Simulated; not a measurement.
K$_{3}$AuO:
```yaml
crystal:
  lattice:
    - [5.22439, 0.00000, 0.00000]
    - [0.00000, 5.22439, 0.00000]
    - [0.00000, 0.00000, 5.22439]
  atoms:
    - { symbol: K, position: [0.00000, 0.50000, 0.50000] }
    - { symbol: K, position: [0.50000, 0.00000, 0.50000] }
    - { symbol: K, position: [0.50000, 0.50000, 0.00000] }
    - { symbol: Au, position: [0.00000, 0.00000, 0.00000] }
    - { symbol: O, position: [0.50000, 0.50000, 0.50000] }
```

r²SCAN in a plane-wave PAW code gives a gap of 0.72 eV without spin–orbit coupling, maximum at Γ, minimum at X.

Question: What happens when spin–orbit coupling is switched on?

Answer: The gap drops by 0.07 eV, to 0.65 eV; maximum at Γ, minimum at X.

Question: How large is the spin–orbit splitting of the valence top at Γ?

Answer: The fourfold level lies 0.03 eV above the split-off pair.

Question: Give the electron effective mass with spin–orbit coupling.

Answer: 0.25, 0.52, 0.52 mₑ (principal values).

Question: Give the hole effective mass with spin–orbit coupling, band 1 of 2 at the edge.

Answer: 9.1 along [100], 3.5 along [110], 2.4 along [111] (mₑ).

Question: Give the hole effective mass with spin–orbit coupling, band 2 of 2 at the edge.

Answer: 1.2 along [100], 1.5 along [110], 1.8 along [111] (mₑ).

Question: Give the Z2 indices of the occupied bands with spin–orbit coupling.

Answer: 0;(000).

Space group Pm-3m (anti-perovskite). The workflow started from a Materials Project entry (that database holds measured and hypothetical structures alike); the Crystallography Open Database files this formula in space group No. 221, but the cells were not matched. Its standing as an ambient phase is unchecked. The r²SCAN relaxation kept the symmetry of its start; whether a distortion lowers the energy is not shown.

Potentials: the later of the program's two PAW sets.
